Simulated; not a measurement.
**How far is this CoSi₄Ni₃ from the hull?**

Method: DFT PBE, scalar-relativistic, plane waves, PAW. All cells share a 420 eV cutoff and Γ-centred k meshes spaced at most about 0.3 Å⁻¹ (about 0.25 or finer for metals, 2π included). No spin polarisation.

Energies over the elements count from the elements' standard structures at the same level, with no fitted energy shifts.

Temperature and zero-point effects are left out.

The competitors are the elements and 16 reference phases of this chemical system (from databases or known types, among them Co2Si, Co3Si, CoSi, CoSi2, CoSi3, CoSi4Ni, CoSiNi, Si2Ni), relaxed at the same level; some compounds that the Crystallography Open Database lists (Si12Ni31) aren't among them, so the margin is a lower bound.

The candidate was reached from: Ni/Co ordered on a cell of SiNi.

```cif
data_structure
_symmetry_space_group_name_H-M 'Amm2'
_symmetry_Int_Tables_number 38
_cell_length_a 3.2290
_cell_length_b 6.0802
_cell_length_c 9.4436
_cell_angle_alpha 90.000
_cell_angle_beta 90.000
_cell_angle_gamma 90.000
_cell_volume 185.40
loop_
_atom_site_label
_atom_site_type_symbol
_atom_site_symmetry_multiplicity
_atom_site_Wyckoff_symbol
_atom_site_fract_x
_atom_site_fract_y
_atom_site_fract_z
_atom_site_occupancy
Co1 Co 2 b 0.50000 0.50000 0.42024 1
Si1 Si 2 b 0.50000 0.50000 0.66802 1
Si2 Si 2 b 0.50000 0.50000 0.17419 1
Si3 Si 4 d 0.00000 0.75650 0.82977 1
Ni1 Ni 2 b 0.50000 0.50000 0.91819 1
Ni2 Ni 4 d 0.00000 0.74250 0.07991 1
```

The lowest competing mixture at this composition:

```json
{"phase": "CoSi", "space group": "P2_13 (No. 198)", "source": "Materials Project", "share of atoms": "0.2500", "ΔE_f (eV/atom)": "-0.606"}
{"phase": "SiNi", "space group": "Pnma (No. 62)", "source": "COD", "share of atoms": "0.7500", "ΔE_f (eV/atom)": "-0.505"}
```

Question: What are the hull's energy here, the candidate's formation energy and its margin?

Answer: The hull lies at -0.530 eV/atom, the weighted sum of the last column. The candidate has -0.475 eV/atom, which is at least 55 meV/atom above it (54 meV/atom from unrounded values). The candidate matches no cell in the subsets of the Crystallography Open Database and the Materials Project at hand. Checks: phonons real on a 2×1×1 q mesh, imaginary between its points (to 64i cm⁻¹, which can come from the interpolation).
